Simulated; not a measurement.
C:
```
C
1.0
    1.22236     0.70573     6.93970
   -1.22236     0.70573     6.93970
    0.00000    -1.41146     6.93970
C
4
Cartesian
  0.00000   0.00000  19.15331
  0.00000   0.00000   1.66580
  0.00000   0.00000   5.27348
  0.00000   0.00000  15.54562
```

Relaxed with LDA. Special points in fractions of this cell's reciprocal vectors: Γ (0.000, 0.000, 0.000); T (0.500, 0.500, 0.500); H2 (0.826, 0.174, 0.500); H0 (0.500, -0.174, 0.174); L (0.500, 0.000, 0.000); S0 (0.337, -0.337, 0.000); S2 (0.663, 0.000, 0.337); F (0.500, 0.000, 0.500).

List the band energies nearest the Fermi level at these points for the unnamed program at the LDA level (PAW).

In eV from the Fermi level; about four levels below and three above (degenerate sets whole), none deeper than 8.9 eV; … stands for higher levels left out; points with the same levels are listed once.

| k | below | above |
|---|---|---|
| Γ | -3.03 -3.03 -3.03 -3.03 | 3.48 … |
| T | -3.04 -3.04 -3.02 -3.02 | 5.53 6.31 8.42 8.42 |
| H2 | -0.39 -0.30 -0.06 | 0.60 9.45 10.97 |
| L | -6.50 -6.48 -2.88 -2.03 | 1.14 2.17 7.65 |
| S0 | -0.42 -0.23 | 0.00 0.51 9.45 |
| F | -6.51 -6.47 -2.51 -2.42 | 1.50 1.75 7.53 |

Space group R-3m. The workflow started from a Materials Project entry (that database holds measured and hypothetical structures alike); the Crystallography Open Database files this formula in space group No. 166, but the cells were not matched. It is not the phase usual at ambient conditions (space group No. 194, 227). The cell was relaxed with LDA under the symmetry of its start; whether a distortion lowers the energy is not shown. A crystal of weakly bound layers computed without a dispersion correction: the cell and the soft elastic constants depend strongly on that. The Fermi level of a semimetal is unsure by some 0.05 eV on such meshes.

Potentials: the later of the program's two PAW sets.
